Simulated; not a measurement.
Ge₂Mo (MoSi2 or CaC2 type, space group No. 139) at seven volumes, DFT-PBE with PAW potentials, shape and atoms relaxed at each. One row is withheld.

```
V (Å³/atom)  P (GPa)
-----------  -------
13.991         19.00
14.452             ?
14.913          5.27
15.374          0.00
15.835         -4.42
16.297         -8.12
16.758        -11.21
```

Fit the shown pressures and predict the withheld one.

P = (3/2)B₀(x^(7/2) − x^(5/2))[1 + (3/4)(B′ − 4)(x − 1)] with x = (V₀/V)^(2/3). Least squares on the six rows gives V₀ = 15.374 Å³/atom, B₀ = 160 GPa, B′ = 4.85. At V = 14.452, x = 1.0421 and P = 11.50 GPa. The run itself gave 11.54 GPa.

Space group I4/mmm (MoSi2 or CaC2 type). The workflow started from a Materials Project entry (that database holds measured and hypothetical structures alike); the Crystallography Open Database copy checked does not list it. COD files the formula under space group No. 62, so this cell is another polymorph or a model. Its standing as an ambient phase is unchecked. Symmetry was held in the PBE relaxation; its stability against distortions is not shown here. No spin polarisation was allowed.

Potentials: the later of the program's two PAW sets.
